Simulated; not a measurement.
A starting guess for CaSe:

```yaml
crystal:
  lattice:
    - [0.00000, 2.95500, 2.95500]
    - [2.95500, 0.00000, 2.95500]
    - [2.95500, 2.95500, 0.00000]
  atoms:
    - { symbol: Ca, position: [0.00000, 0.00000, 0.00000] }
    - { symbol: Se, position: [0.50000, 0.50000, 0.50000] }
```

Q: What pressure does PBE in a plane-wave PAW code find here?

A: 1.2 GPa.

Q: Cell and atoms are relaxed under the start's symmetry. What changes?

A: The volume grows by 2.5 % and the energy changes by -2 meV/atom; space group Fm-3m. Structure at the end of this first relaxation, on a coarse k-mesh:
```yaml
crystal:
  lattice:
    - [0.00000, 2.97943, 2.97943]
    - [2.97943, 0.00000, 2.97943]
    - [2.97943, 2.97943, 0.00000]
  atoms:
    - { symbol: Ca, position: [0.00000, 0.00000, 0.00000] }
    - { symbol: Se, position: [0.50000, 0.50000, 0.50000] }
```

The PBE relaxation kept the symmetry of its start.

Potentials: the later of the program's two PAW sets.
